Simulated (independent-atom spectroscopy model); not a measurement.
## X-ray reflectivity of SnO₂ / InP

Calculated: specular X-ray reflectivity by Parratt recursion with Névot-Croce roughness and Henke factors; no beam divergence or background; θ is the grazing angle of incidence, not 2θ. Photon energy 8047.8 eV; layers from the top.

| layer | density (g/cm³) | thickness (nm) | roughness of its top (nm) |
| --- | --- | --- | --- |
| SnO₂ | 6.17 | 1.69 | 0.56 |
| InP | 4.81 | substrate | 0.24 |

| θ (°) | log₁₀ R |
| --- | --- |
| 0.1 | -0.03 |
| 0.15 | -0.04 |
| 0.2 | -0.06 |
| 0.25 | -0.11 |
| 0.3 | -0.35 |
| 0.35 | -0.97 |
| 0.4 | -1.34 |
| 0.45 | -1.61 |
| 0.5 | -1.83 |
| 0.55 | -2.02 |
| 0.6 | -2.19 |
| 0.65 | -2.33 |
| 0.7 | -2.47 |
| 0.75 | -2.59 |
| 0.8 | -2.71 |
| 0.85 | -2.82 |
| 0.9 | -2.93 |
| 0.95 | -3.03 |
| 1 | -3.13 |
| 1.05 | -3.23 |
| 1.1 | -3.33 |
| 1.15 | -3.43 |
| 1.2 | -3.52 |
| 1.25 | -3.62 |
| 1.3 | -3.71 |
| 1.35 | -3.81 |
| 1.4 | -3.90 |
| 1.45 | -4.00 |
| 1.5 | -4.10 |
| 1.55 | -4.20 |
| 1.6 | -4.31 |
| 1.65 | -4.41 |
| 1.7 | -4.52 |
| 1.75 | -4.63 |
| 1.8 | -4.74 |
| 1.85 | -4.86 |
| 1.9 | -4.98 |
| 1.95 | -5.11 |
| 2 | -5.24 |
| 2.05 | -5.38 |
| 2.1 | -5.53 |
| 2.15 | -5.68 |
| 2.2 | -5.85 |
| 2.25 | -6.03 |
| 2.3 | -6.23 |
| 2.35 | -6.44 |
| 2.4 | -6.69 |
| 2.45 | -6.97 |
| 2.5 | -7.30 |
| 2.55 | -7.62 |
| 2.6 | -7.79 |
| 2.65 | -7.68 |
| 2.7 | -7.49 |
| 2.75 | -7.32 |
| 2.8 | -7.20 |
| 2.85 | -7.11 |
| 2.9 | -7.05 |
| 2.95 | -7.00 |
| 3 | -6.97 |
| 3.05 | -6.95 |

The reflectivity stays below one half from 0.3° on. Away from its ends the grid shows 1 minimum deeper than 0.02 in log₁₀ R, and log₁₀ R is -7.0 at 3.05°.
